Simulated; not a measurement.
**Computed properties of PbS**

PbS:
```xyz
4
Lattice="2.0560 -5.8132 0.0000 2.0560 5.8132 0.0000 0.0000 0.0000 4.2675" Properties=species:S:1:pos:R:3 pbc="T T T"
Pb     2.0560    -4.3395     3.2006
Pb     2.0560     4.3395     1.0669
S      2.0560    -1.6359     3.2006
S      2.0560     1.6359     1.0669
```

Space group Cmcm (No. 63); conventional cell a = 4.112 Å, b = 11.626 Å, c = 4.268 Å, α = β = γ = 90.00°.

Method: plane-wave PAW PBE+D3(BJ). Geometry: relaxed at this level of theory. Other levels are named where they apply.

**Cell and energy**

```json
{
 "volume_per_atom": "25.50 Å³",
 "density": "7.79 g/cm³",
 "Formation energy from the elements (no fitted shifts)": "-557 meV/atom"
}
```

**Electronic structure**

```json
{
  "band_gap": "1.05 eV (smallest direct gap 1.06 eV)",
  "valence_band_maximum": "on the T–Y line, 26 % of the way from T (k = -0.500, -0.500, 0.371 in fractions of the reciprocal vectors)",
  "conduction_band_minimum": "on the Σ0–Γ line, 27 % of the way from Σ0 (k = 0.203, 0.206, 0.000 in fractions of the reciprocal vectors) (2 equivalent valleys)",
  "electron_effective_mass": "0.15, 0.15, 0.22 mₑ (principal values)",
  "Electron effective mass with spin–orbit coupling": "0.11, 0.13, 0.30 mₑ (principal values)",
  "hole_effective_mass": "0.12, 0.17, 1.1 mₑ (principal values)",
  "Hole effective mass with spin–orbit coupling": "0.100, 0.15, 0.92 mₑ (principal values)",
  "HSE06 gap on the PBE+D3(BJ) cell": "1.59 eV",
  "Gap with spin–orbit coupling": "0.69 eV"
}
```

**Phonons**

```json
{
  "Highest zone-centre frequency (without LO–TO term)": "209 cm^-1",
  "zone_centre_stability": "no imaginary mode at Γ"
}
```

**Charges**

```json
{
 "bader_charges": "Pb +0.96, S -0.96 e"
}
```

The workflow started from a Materials Project entry (that database holds measured and hypothetical structures alike); the Crystallography Open Database copy checked does not list it. It is not the phase usual at ambient conditions (space group No. 225). The PBE+D3(BJ) relaxation kept the symmetry of its start. The references are the lowest solids computed at this level, not always the standard phases. Scalar-relativistic: spin–orbit coupling is off unless named, which matters more the heavier the elements.

Potentials: the later of the program's two PAW sets.
